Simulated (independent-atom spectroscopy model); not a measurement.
**Electron backscattering and penetration of Hf₇As₄**

Material: Hf₇As₄, density 12.058 g/cm³ (from a DFT-relaxed cell). Monte Carlo simulation with 6000 electron tracks, free-atom Dirac elastic cross sections and the Joy-Luo stopping power; no straggling, secondaries or channelling.

Beam tilt 45° from the normal.

```
beam (keV)  backscatter coefficient  mean exit energy / beam energy  depth holding 99 % of tracks (nm)  median deposition depth (nm)  radius holding 90 % of exits (nm)
         2                     0.49                            0.73                                 28                           6.8                                 14
         7                     0.52                            0.77                                150                            40                                 84
        20                     0.54                            0.79                                770                           210                                420
```

Run: 0.59 s of CPU time on 1 thread of Intel(R) Xeon(R) Processor @ 2.60GHz (shared host), peak memory 0.87 GiB.
